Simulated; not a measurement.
Sn (space group I4/mmm)

```xyz
1
Lattice="-1.7598 1.7598 2.0728 1.7598 -1.7598 2.0728 1.7598 1.7598 -2.0728" Properties=species:S:1:pos:R:3 pbc="T T T"
Sn     0.0000     0.0000     0.0000
```

The slice is a (-1 -1 2) plane (indices of the conventional cell) through the point (0.000, 0.000, 0.000) (fractional), spanned by u = [111] and v = [1 -1 0] in vectors of this cell: u (3.24 Å) and v (4.98 Å, at 90° to u). It covers one period; positions are fractions (u, v).

All values below come from LDA (plane waves to 420 eV, PAW, scalar-relativistic). k mesh 19×19×19. These are valence fields of a PAW run, semicore shells included where kept as valence: close to a nucleus they are smooth pseudo fields. Sn was relaxed with its symmetry unable to fall. The relaxation of Sn began in Immm and ended in this group. This body-centred tetragonal cell, relaxed at zero pressure, is a model structure and not an ambient form of Sn; the measured ambient cells at hand have space group No. 141 or 227.

Three fields on this plane, each scaled to ten steps between its own extremes (0 low, 9 high; the total valence density on a logarithmic scale, the potential cut 8 eV below its top; x marks points blanked near nuclei; v = 0 in the bottom row):

Map A
```
|xxxx026620xxx|
|xxxx047740xxx|
|xxx02688620xx|
|x002578875200|
|2246789987642|
|7778889988877|
|9988888888889|
|9998877778899|
|9998776677899|
|9998766667899|
|9998776677899|
|9998877778899|
|9988888888889|
|7778889988877|
|2246789987642|
|x002578875200|
|xxx02688620xx|
|xxxx047740xxx|
|xxxx026620xxx|
|xxxxx2662xxxx|
```

Map B
```
|xxxx999999xxx|
|xxxx998899xxx|
|xxx99966999xx|
|x989975579989|
|9998654456899|
|7765544445567|
|3334556655433|
|1124678876421|
|0024689986420|
|0025789987520|
|0024689986420|
|1124678876421|
|3334556655433|
|7765544445567|
|9998654456899|
|x989975579989|
|xxx99966999xx|
|xxxx998899xxx|
|xxxx999999xxx|
|xxxxx9999xxxx|
```

Map C
```
|xxxx964469xxx|
|xxxx854458xxx|
|xxx96433469xx|
|x986432234689|
|6654322223456|
|3332222222233|
|1112223322211|
|0012233332210|
|0012344443210|
|0012344443210|
|0012344443210|
|0012233332210|
|1112223322211|
|3332222222233|
|6654322223456|
|x986432234689|
|xxx96433469xx|
|xxxx854458xxx|
|xxxx964469xxx|
|xxxxx6556xxxx|
```

Task: Assign the maps to these fields: electron localisation function (ELF); valence electron density; electrostatic potential energy of an electron, from the cell's mean.

Result: A is the electrostatic potential energy of an electron, from the cell's mean; B is the electron localisation function (ELF); C is the valence electron density.
